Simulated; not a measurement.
Input file for the unnamed code:

Unnamed-code input:
```yaml
crystal:
  lattice:
    - [6.8731835304, 0.0, 0.0]
    - [-3.4365917652, 5.9523515422, 0.0]
    - [0.0, 0.0, 6.7270893463]
  atoms:
    - { symbol: C, position: [0.5400910811, 0.6665948514, 0.75] }
    - { symbol: C, position: [0.7445912685, 0.6666797207, 0.75] }
    - { symbol: C, position: [0.5400910811, 0.8734962297, 0.75] }
    - { symbol: C, position: [0.7445912685, 0.0779115478, 0.75] }
    - { symbol: C, position: [0.3334051486, 0.8734962297, 0.75] }
    - { symbol: C, position: [0.3333202793, 0.0779115478, 0.75] }
    - { symbol: C, position: [0.1265037703, 0.6665948514, 0.75] }
    - { symbol: C, position: [0.9220884522, 0.6666797207, 0.75] }
    - { symbol: C, position: [0.1265037703, 0.4599089189, 0.75] }
    - { symbol: C, position: [0.9220884522, 0.2554087315, 0.75] }
    - { symbol: C, position: [0.3334051486, 0.4599089189, 0.75] }
    - { symbol: C, position: [0.3333202793, 0.2554087315, 0.75] }
    - { symbol: C, position: [0.8734962297, 0.3334051486, 0.25] }
    - { symbol: C, position: [0.0779115478, 0.3333202793, 0.25] }
    - { symbol: C, position: [0.8734962297, 0.5400910811, 0.25] }
    - { symbol: C, position: [0.0779115478, 0.7445912685, 0.25] }
    - { symbol: C, position: [0.6665948514, 0.5400910811, 0.25] }
    - { symbol: C, position: [0.6666797207, 0.7445912685, 0.25] }
    - { symbol: C, position: [0.4599089189, 0.3334051486, 0.25] }
    - { symbol: C, position: [0.2554087315, 0.3333202793, 0.25] }
    - { symbol: C, position: [0.4599089189, 0.1265037703, 0.25] }
    - { symbol: C, position: [0.2554087315, 0.9220884522, 0.25] }
    - { symbol: C, position: [0.6665948514, 0.1265037703, 0.25] }
    - { symbol: C, position: [0.6666797207, 0.9220884522, 0.25] }
kpoints:
  mp_grid: { grid: [5, 5, 4] }
  band_path:
    path:
      - [[0.0, 0.0, 0.0], [0.5, 0.0, 0.0], [0.3333333333, 0.3333333333, 0.0], [0.0, 0.0, 0.0], [0.0, 0.0, 0.5], [0.5, 0.0, 0.5], [0.3333333333, 0.3333333333, 0.5], [0.0, 0.0, 0.5]]  # Γ-M-K-Γ-A-L-H-A
      - [[0.5, 0.0, 0.5], [0.5, 0.0, 0.0]]  # L-M
      - [[0.3333333333, 0.3333333333, 0.5], [0.3333333333, 0.3333333333, 0.0]]  # H-K
      - [VBM, CBM]
    npoints: 7
basis: { xc_grid: 2 }
hamiltonian:
  xc: pbe
  dispersion: d3bj
  pseudopotentials: { kind: paw }
scf:
  n_extra_bands: 40
  convergence: { dr2_threshold: 0.0000000001 }
  occupations: { method: fixed }
checkpoint: { write: static.run }
output:
  forces: true
  stress: true
  eigenvalues: true
  cutoff_correction: 700 eV
  dos:
    e_range: [-15.0, 12.0]
    de: 0.05
    nscf_kmesh: { grid: [7, 7, 6] }
    projected: { site_lists: { cell: [C] } }
```

Output (shortened):

```
Pseudopotentials: kind: paw
Pseudopotential: C, paw, valence charge 4
Functional definition: PBE
Crystal: 24 atoms, lattice volume = 275.216 Å³
Basis set: ecut = 420 eV, 5363 PW (Γ), exchange–correlation on 96×96×90 points (8 copies of the dense FFT grid, shifted against one another)
Bands: 88, of which v1, the nominal top of the filled ones, is band 48 counted from 1 (47 counted from 0)
Symmetry: 24 space group operations
Space group: P63/mmc (ITA 194), of the structure as read, at distance tolerance 6.5e-5 Å
k-points: 15 of 100
Initial wavefunctions: pseudopotential atomic-orbital guess
Eigensolver: davidson
Functional: x = pbe(κ = 0.804, μ = 0.2195149727645171), c = pbe(β = 0.06672455060314922)
SCF iter   1: F=—  HF=-6010.287417 eV  |F-HF|=—  |Δ(HF+E_count)|=         —  Δρ=9.29e-3  dr2=3.34e-1  ethr=1.77e-3  ⟨swp⟩=4.1  Hψ=4451  notcnv=0  defer=547
all-band conjugate gradients solve this SCF's bands
preconditioner: auto → Resta (q_TF=auto, 2.289 Å⁻¹)
SCF iter   2: F=—  HF=-6010.210484 eV  |F-HF|=—  |Δ(HF+E_count)|=   7.69e-2  Δρ=4.53e-3  dr2=5.22e-2  ethr=3.48e-4  ⟨swp⟩=2.4  Hψ=1822  notcnv=0  defer=570
SCF iter   3: F=—  HF=-6010.205498 eV  |F-HF|=—  |Δ(HF+E_count)|=   4.99e-3  Δρ=1.29e-3  dr2=6.27e-3  ethr=5.44e-5  ⟨swp⟩=2.5  Hψ=1423  notcnv=0  defer=570
SCF iter   4: F=—  HF=-6010.206183 eV  |F-HF|=—  |Δ(HF+E_count)|=   6.84e-4  Δρ=3.14e-4  dr2=3.83e-4  ethr=6.53e-6  ⟨swp⟩=2.5  Hψ=1449  notcnv=0  defer=570
SCF iter   5: F=—  HF=-6010.206448 eV  |F-HF|=—  |Δ(HF+E_count)|=   2.65e-4  Δρ=6.91e-5  dr2=1.33e-5  ethr=3.99e-7  ⟨swp⟩=2.1  Hψ=1361  notcnv=0  defer=520
SCF iter   6: F=—  HF=-6010.206462 eV  |F-HF|=—  |Δ(HF+E_count)|=   1.45e-5  Δρ=1.13e-5  dr2=3.67e-7  ethr=1.38e-8  ⟨swp⟩=2.2  Hψ=1537  notcnv=0  defer=516
SCF iter   7: F=—  HF=-6010.206297 eV  |F-HF|=—  |Δ(HF+E_count)|=   1.65e-4  Δρ=2.17e-6  dr2=1.31e-8  ethr=3.82e-10  ⟨swp⟩=2.3  Hψ=1563  notcnv=0  defer=516
SCF iter   8: F=—  HF=-6010.206297 eV  |F-HF|=—  |Δ(HF+E_count)|=   4.79e-8  Δρ=3.95e-7  dr2=4.12e-10  ethr=1.36e-11  ⟨swp⟩=2.8  Hψ=1548  notcnv=0  defer=516
SCF iter   9: F=-6010.206297 eV  HF=-6010.206297 eV  |F-HF|=4.18e-11  |Δ(HF+E_count)|=   1.75e-9  Δρ=7.27e-8  dr2=1.39e-11  ethr=1.00e-12  ⟨swp⟩=17.0  Hψ=9609  notcnv=0
SCF 1 converged in 9 iterations: F = -6010.206297 eV  dr2 = 1.39e-11
NSCF: frozen V_eff on 28 k-points
NSCF: frozen V_eff on 28 k-points
NSCF: frozen V_eff on 28 k-points
NSCF: frozen V_eff on 25 k-points
NSCF: frozen V_eff on 5 k-points
NSCF: frozen V_eff on 13 k-points
NSCF: frozen V_eff on 7 k-points
NSCF: frozen V_eff on 13 k-points
NSCF: frozen V_eff on 7 k-points
NSCF: frozen V_eff on 8 k-points
NSCF: frozen V_eff on 2 k-points
NSCF: frozen V_eff on 8 k-points
NSCF: frozen V_eff on 8 k-points
NSCF: frozen V_eff on 74 k-points
NSCF: frozen V_eff on 32 k-points
SCF converged after 9 iterations
Free energy (F): -6010.206297 eV
Harris-Foulkes:  -6010.206297 eV  (|F-HF|=4.18e-11)
Internal energy: -6010.206297 eV  (E = F + TS)
E sigma→0 (E₀):  -6010.206297 eV
Estimated correction to a cutoff of 700 eV: -0.085003 eV
Fermi energy:    3.522648 eV
--- Per-component energies (eV) ---
  E_band       = -452.989275
  E_kinetic    = 2150.165035
  E_local      = -4458.803656  (includes V_loc(G=0)·N_el)
  E_nonlocal   = 663.953410
  E_hartree    = 1379.848005
  E_xc         = -1136.348972
  E_vxc        = -1404.476957  (∫ρ·V_xc dr)
  E_paw        = -2384.629268  (= ΣΔE_a)
  E_vpaw       = -163.523428  (= ΣTr[D̂ρ^β])
  E_aug_tail   = 0.000197  (compensation charges beyond the density's cutoff)
  E_ewald      = -2221.201641
  E_disp       = -3.189408  (pairwise vdW)
  E_smearing   =  0.000000  (= −TS)
  E_closure    =  0.000000  (closes the sum)
  Σ components = -6010.206297   (vs F -6010.206297, Δ=0.00e0)
  [band-id]    e_kinetic+e_local+e_nonlocal+2·e_hartree+e_vxc+e_vpaw+e_augmentation_tail = -452.989389   (vs E_band -452.989275, Δ=-1.14e-4)
--- Forces (eV/Å), atoms counted from 1 ---
  atom   1  C     -0.00282223     0.00049426     0.00000000
  atom   2  C     -0.00889200    -0.00036232     0.00000000
  atom   3  C     -0.00098307    -0.00269126     0.00000000
  atom   4  C     -0.00475978    -0.00751954     0.00000000
  atom   5  C      0.00098307    -0.00269126     0.00000000
  atom   6  C      0.00475978    -0.00751954     0.00000000
  atom   7  C      0.00282223     0.00049426     0.00000000
  atom   8  C      0.00889200    -0.00036232     0.00000000
  atom   9  C      0.00183916     0.00219700     0.00000000
  atom  10  C      0.00413222     0.00788186     0.00000000
  atom  11  C     -0.00183916     0.00219700     0.00000000
  atom  12  C     -0.00413222     0.00788186     0.00000000
  atom  13  C     -0.00282223    -0.00049426     0.00000000
  atom  14  C     -0.00889200     0.00036232     0.00000000
  atom  15  C     -0.00183916    -0.00219700     0.00000000
  atom  16  C     -0.00413222    -0.00788186     0.00000000
  atom  17  C      0.00183916    -0.00219700     0.00000000
  atom  18  C      0.00413222    -0.00788186     0.00000000
  atom  19  C      0.00282223    -0.00049426     0.00000000
  atom  20  C      0.00889200     0.00036232     0.00000000
  atom  21  C      0.00098307     0.00269126     0.00000000
  atom  22  C      0.00475978     0.00751954     0.00000000
  atom  23  C     -0.00098307     0.00269126     0.00000000
  atom  24  C     -0.00475978     0.00751954     0.00000000
  max |Σ_I F_I| component: 2.08e-17 eV/Å
--- Stress (GPa, compression-positive) ---
        0.027109       0.000000       0.000000
        0.000000       0.027109       0.000000
        0.000000       0.000000       0.015560
  P = ⅓ Tr σ = 0.0233 GPa (0.233 kbar)
  The stress holds the Pulay correction. Without it, at fixed plane waves, as pw.x and ABINIT print it: P = -0.4185 GPa
  The stress includes an estimate of the error left by incomplete SCF convergence (largest component 0.0000 GPa).
--- Band table (eV; the first three rows and the last of 15) ---
  k-point 0: bands = ["-14.6691", "-14.4766", "-12.3165", "-12.3165", "-12.2181", "-12.2181", "-11.2939", "-11.2939", "-11.1710", "-11.1710", "-10.5373", "-10.5334", "-7.4975", "-7.4975", "-7.4129", "-7.4129", "-7.0747", "-6.9128", "-5.7769", "-5.7668", "-4.9386", "-4.8673", "-4.7020", "-4.7020", "-4.6983", "-4.6983", "-3.5058", "-2.0696", "-1.9522", "-1.9522", "-1.9488", "-1.9488", "-0.5497", "-0.5497", "-0.5343", "-0.5343", "0.8498", "0.8498", "0.9398", "0.9398", "1.0490", "1.2131", "1.4120", "1.4120", "1.5118", "1.5118", "1.8328", "2.2420", "5.4662", "6.7094", "7.1826", "7.1826", "7.2139", "7.2139", "7.2826", "7.2826", "7.9143", "7.9143", "8.5247", "9.9086", "9.9541", "10.0759", "10.0759", "10.0951", "10.0951", "10.6047", "11.5181", "11.8608", "11.8933", "11.8933", "12.2851", "12.2851", "13.0758", "13.0758", "13.3195", "13.3195", "13.5078", "13.6340", "13.8368", "13.8741", "14.0166", "14.1169", "14.9358", "14.9420", "15.0399", "15.1248", "16.0838", "16.0838"]
  k-point 1: bands = ["-14.6416", "-14.5055", "-12.2989", "-12.2989", "-12.2286", "-12.2286", "-11.2826", "-11.2826", "-11.1951", "-11.1951", "-10.5388", "-10.5363", "-7.4853", "-7.4853", "-7.4256", "-7.4256", "-7.0516", "-6.9372", "-5.7756", "-5.7687", "-4.9310", "-4.8805", "-4.7021", "-4.7021", "-4.6995", "-4.6995", "-3.3065", "-2.2912", "-1.9522", "-1.9522", "-1.9498", "-1.9498", "-0.3670", "-0.3670", "-0.3415", "-0.3415", "0.6142", "0.6142", "0.6954", "0.6954", "1.0466", "1.1557", "1.4291", "1.4291", "1.5042", "1.5042", "1.8960", "2.2114", "5.6293", "6.5045", "7.1416", "7.1416", "7.2467", "7.2467", "7.3766", "7.3766", "7.8407", "7.8407", "9.0366", "9.9156", "9.9478", "10.0060", "10.0060", "10.0500", "10.0500", "10.3302", "11.4191", "11.7851", "12.2013", "12.2013", "12.4215", "12.4215", "12.7961", "13.3813", "13.4759", "13.4759", "13.6134", "13.6134", "13.9785", "14.0322", "14.1060", "14.3803", "14.8092", "14.9654", "15.0979", "15.5493", "15.9588", "15.9588"]
  k-point 2: bands = ["-14.5742", "-14.5742", "-12.2602", "-12.2602", "-12.2602", "-12.2602", "-11.2453", "-11.2453", "-11.2453", "-11.2453", "-10.5396", "-10.5396", "-7.4555", "-7.4555", "-7.4555", "-7.4555", "-6.9950", "-6.9950", "-5.7723", "-5.7723", "-4.9085", "-4.9085", "-4.7012", "-4.7012", "-4.7012", "-4.7012", "-2.8108", "-2.8108", "-1.9515", "-1.9515", "-1.9515", "-1.9515", "0.0894", "0.0894", "0.0894", "0.0894", "0.1625", "0.1625", "0.1625", "0.1625", "1.0708", "1.0708", "1.4696", "1.4696", "1.4696", "1.4696", "2.0728", "2.0728", "6.0469", "6.0469", "7.1761", "7.1761", "7.1761", "7.1761", "7.6325", "7.6325", "7.6325", "7.6325", "9.9320", "9.9320", "9.9845", "9.9845", "9.9845", "9.9845", "10.0503", "10.0503", "11.0282", "11.0282", "12.4551", "12.4551", "12.4551", "12.4551", "13.1231", "13.1231", "14.0708", "14.0708", "14.1800", "14.1800", "14.5826", "14.5826", "14.5826", "14.5826", "14.8415", "14.8415", "14.8415", "14.8415", "15.0312", "15.0312"]
  k-point 14: bands = ["-14.4138", "-14.4138", "-12.8791", "-12.8791", "-12.6763", "-12.6763", "-10.7909", "-10.7909", "-10.2492", "-10.2492", "-9.8340", "-9.8340", "-8.8214", "-8.8214", "-8.3851", "-8.3851", "-7.2071", "-7.2071", "-5.3612", "-5.3612", "-4.5232", "-4.5232", "-4.0409", "-4.0409", "-3.6961", "-3.6961", "-2.6662", "-2.6662", "-2.5118", "-2.5118", "-2.3801", "-2.3801", "-1.2969", "-1.2969", "-0.9675", "-0.9675", "0.7651", "0.7651", "0.9929", "0.9929", "1.1155", "1.1155", "1.8246", "1.8246", "2.0110", "2.0110", "2.8881", "2.8881", "4.6551", "4.6551", "5.7365", "5.7365", "7.8096", "7.8096", "7.9101", "7.9101", "8.0474", "8.0474", "8.5642", "8.5642", "10.7587", "10.7587", "10.9970", "10.9970", "11.2772", "11.2772", "11.3692", "11.3692", "11.9642", "11.9642", "12.2897", "12.2897", "12.6164", "12.6164", "13.3660", "13.3660", "14.0912", "14.0912", "14.3511", "14.3511", "14.5082", "14.5082", "14.9731", "14.9731", "15.0956", "15.0956", "15.6068", "15.6068"]
  band table: 88 of 88 bands, residual norms ≤ 1.0e-3 eV
```

Cost: roughly 5 core-minutes on shared cores.

Space group P6_3/mmc. The start of the workflow was typed in or built on a structure type. Its sites differ from those of the usual phase in this space group: another stacking or structure type. The PBE+D3(BJ) relaxation kept the symmetry of its start; its stability against distortions is not shown here.

Potentials: the later of the program's two PAW sets.

The unnamed code is a plane-wave DFT program.
